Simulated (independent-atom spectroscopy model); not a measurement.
# X-ray reflectivity of Co / MoSe₂ / SrTiO₃

Simulated: specular X-ray reflectivity by Parratt recursion with Névot-Croce roughness and Henke factors; no beam divergence or background; θ is the grazing angle of incidence, not 2θ. Photon energy 8047.8 eV; layers from the top.

| layer | density (g/cm³) | thickness (nm) | roughness of its top (nm) |
| --- | --- | --- | --- |
| Co | 8.12 | 4.49 | 0.71 |
| MoSe₂ | 6.1 | 5.48 | 0.51 |
| SrTiO₃ | 5.12 | substrate | 0.24 |

(θ (°), log₁₀ R): (0.100, -0.03), (0.150, -0.05), (0.200, -0.08), (0.250, -0.11), (0.300, -0.19), (0.350, -0.54), (0.400, -0.85), (0.450, -1.13), (0.500, -1.38), (0.550, -1.59), (0.600, -1.75), (0.650, -1.90), (0.700, -2.05), (0.750, -2.24), (0.800, -2.45), (0.850, -2.71), (0.900, -3.01), (0.950, -3.31), (1.000, -3.56), (1.050, -3.69), (1.100, -3.75), (1.150, -3.81), (1.200, -3.91), (1.250, -4.03), (1.300, -4.13), (1.350, -4.18), (1.400, -4.18), (1.450, -4.16), (1.500, -4.17), (1.550, -4.23), (1.600, -4.33), (1.650, -4.49), (1.700, -4.72), (1.750, -5.01), (1.800, -5.38), (1.850, -5.76), (1.900, -5.96), (1.950, -5.98), (2.000, -6.02), (2.050, -6.20)

The reflectivity stays below one half from 0.35° on. Away from its ends the grid shows no minima deeper than 0.02 in log₁₀ R, and log₁₀ R is -6.2 at 2.05°.
